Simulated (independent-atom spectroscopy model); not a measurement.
Ion backscattering of ErAl₆Cu₆

Material: ErAl₆Cu₆, density 6.429 g/cm³ (from a DFT-relaxed cell). Simulated ion backscattering from a thin film (Rutherford cross sections with L'Ecuyer screening, mean atomic weights, no energy loss or resonances); ideal resolution, and atoms about as light as the ion give no peak.

Conditions: 0.1 MeV ¹H ions, scattering angle 150°.

```
energy (keV)  assignment  relative intensity  kinematic factor  cross section (b/sr)
        87.0          Al                20.7            0.8699                  24.7
        94.3          Cu               100.0            0.9426                   120
        97.8          Er                82.8            0.9778                   594
```
